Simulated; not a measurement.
## TeO2: computed property card

TeO₂:
```yaml
crystal:
  lattice:
    - [4.29518, 0.00000, 0.00000]
    - [0.00000, 4.94037, 0.00000]
    - [0.00000, 0.00000, 8.56497]
  atoms:
    - { symbol: Te, position: [0.36278, 0.02828, 0.60159] }
    - { symbol: Te, position: [0.13722, 0.97172, 0.10159] }
    - { symbol: Te, position: [0.86278, 0.47172, 0.39841] }
    - { symbol: Te, position: [0.63722, 0.52828, 0.89841] }
    - { symbol: O, position: [0.77801, 0.14046, 0.54006] }
    - { symbol: O, position: [0.72199, 0.85954, 0.04006] }
    - { symbol: O, position: [0.27801, 0.35954, 0.45994] }
    - { symbol: O, position: [0.22199, 0.64046, 0.95994] }
    - { symbol: O, position: [0.18055, 0.77099, 0.28528] }
    - { symbol: O, position: [0.31945, 0.22901, 0.78528] }
    - { symbol: O, position: [0.68055, 0.72901, 0.71472] }
    - { symbol: O, position: [0.81945, 0.27099, 0.21472] }
```

Space group P2_12_12_1 (No. 19); conventional cell a = 4.295 Å, b = 4.940 Å, c = 8.565 Å, α = 90.00°, β = 90.00°, γ = 90.00°.

Method: PBEsol (plane waves, PAW). Geometry: relaxed at this level of theory. Other levels are named where they apply.

### Cell and energy

```yaml
volume_per_atom: 15.15 Å³
density: 5.83 g/cm³
Formation energy from the elements (no fitted shifts): -1.01 eV/atom
```

### Electronic structure

```yaml
band_gap: 2.92 eV (indirect)
valence_band_maximum: on the Γ–X line, 46 % of the way from Γ (k = 0.229, 0.000, 0.000 in fractions of the reciprocal vectors)
conduction_band_minimum: off the standard path, at k = (0.367, 0.292, 0.000) in fractions of the reciprocal vectors
smallest_direct_gap_on_the_standard_path: 3.04 eV
electron_effective_mass: 0.42, 0.70, 0.86 mₑ (principal values)
HSE06 gap on the PBEsol cell: 4.12 eV
Gap with spin–orbit coupling: 2.79 eV
```

### Mechanics

```yaml
Bulk modulus (Birch–Murnaghan fit): 23.3 GPa
Pressure derivative B′: 5.9
Elastic constants (relaxed ions, GPa): C11 = 50.3, C22 = 49.9, C33 = 51.9, C12 = 8.0, C13 = 1.5, C23 = 25.5, C44 = 47.9, C55 = 38.8, C66 = 28.6
mechanical_stability: stable (all eigenvalues of C positive)
hill_bulk_and_shear_moduli: 24.3 and 27.9 GPa
Young's modulus: 60.5 GPa
Poisson's ratio: 0.09
debye_temperature_from_the_elastic_constants: 287 K
Piezoelectric stress constants (proper, relaxed ions, C/m²): e14 = 0.05, e25 = 0.76, e36 = 0.16
```

### Dielectric response

```yaml
Electronic dielectric constant ε∞ (DFPT): 5.50 (xx), 5.06 (yy), 5.71 (zz)
Static dielectric constant ε0 (ions relaxed, cell fixed): 15.8 (xx), 14.6 (yy), 22.0 (zz)
Born charges (a third of the trace): Te +4.67, O -2.38 to -2.29 e
```

### Phonons

```yaml
Highest zone-centre frequency (without LO–TO term): 776 cm⁻¹
zone_centre_stability: no imaginary mode at Γ
dynamical_stability_on_the_path: stable (no imaginary branch)
zero_point_energy: 59.3 meV/atom
Vibrational entropy at 300 K: 24.3 J/(K·mol of atoms)
```

The workflow started from a Materials Project entry (that database holds measured and hypothetical structures alike); the Crystallography Open Database files this formula in space group No. 19, but the cells were not matched. Whether it is the stable phase at ambient conditions was not checked. The PBEsol relaxation kept the symmetry of its start. Signs of piezoelectric constants follow the polarity of the cell as given. The references are the lowest solids computed at this level, not always the standard phases (solids in place of the gases). Spin–orbit coupling is left out wherever it is not named.

Potentials: the earlier of the program's two PAW sets. The files were generated under PBE; for other functionals the program regenerates the frozen cores, and for LDA and PBEsol the local potential too.
